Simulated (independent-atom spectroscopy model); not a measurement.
**Angle-resolved photoemission from 2.4 nm Zr on Al₂O₃**

Calculated: angle-resolved photoelectron peak ratio of a uniform film on a substrate, with effective attenuation lengths from TPP-2M inelastic mean free paths (nominal band gaps) corrected for elastic scattering by the single-scattering albedo, Dirac-Hartree-Slater cross sections, magic-angle geometry in the dipole approximation. Angles are from the surface normal. Film Zr (5.79 g/cm³) on Al₂O₃ (3.95 g/cm³), photon energy 1486.7 eV, peaks Zr 3p3/2 (film) and O 1s (substrate).

Attenuation lengths: 2.07 nm for the film peak in the film, 1.76 nm for the substrate peak in the film and 2.06 nm in the substrate.

The ratio is R = R∞·[1 − exp(−d/(L_f cos θ))]/exp(−d/(L_s cos θ)), with L_f and L_s the first two lengths and R∞ = 0.9696 the ratio of the bulk signals, which holds the third.

| emission angle (°) | film/substrate ratio |
| --- | --- |
| 0 | 2.61 |
| 10 | 2.69 |
| 20 | 2.94 |
| 30 | 3.47 |
| 40 | 4.50 |
| 45 | 5.40 |
| 50 | 6.79 |
| 55 | 9.11 |
